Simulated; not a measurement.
CsCaH$_{3}$:
```cif
data_H3CaCs
_chemical_formula_sum 'Cs1 Ca1 H3'
_space_group_name_H-M_alt 'P 1'
_space_group_IT_number 1
_cell_length_a 4.54054
_cell_length_b 4.54054
_cell_length_c 4.54054
_cell_angle_alpha 90.000
_cell_angle_beta 90.000
_cell_angle_gamma 90.000
loop_
_space_group_symop_operation_xyz
  'x, y, z'
loop_
_atom_site_label
_atom_site_type_symbol
_atom_site_fract_x
_atom_site_fract_y
_atom_site_fract_z
_atom_site_occupancy
Cs1 Cs 0.00000 0.00000 0.00000 1
Ca1 Ca 0.50000 0.50000 0.50000 1
H1 H 0.50000 0.00000 0.50000 1
H2 H 0.00000 0.50000 0.50000 1
H3 H 0.50000 0.50000 0.00000 1
```

This is the PBEsol-relaxed structure.

Task: All from DFT-PBEsol with PAW potentials, unless another level is named. Predict the Poisson's ratio.

Result: 0.18.

Task: What about the elastic constants (relaxed ions, GPa)?

Result: C11 = 54.3, C12 = 10.7, C44 = 20.0.

Space group Pm-3m (cubic perovskite). The first step of the workflow began from a Materials Project structure, measured or hypothetical; the Crystallography Open Database copy checked does not list it. Whether it is the stable phase at ambient conditions was not checked. The PBEsol relaxation kept the symmetry of its start; its stability against distortions is not shown here. Scalar-relativistic: spin–orbit coupling is off unless named, which matters more the heavier the elements.

Potentials: the later of the program's two PAW sets.
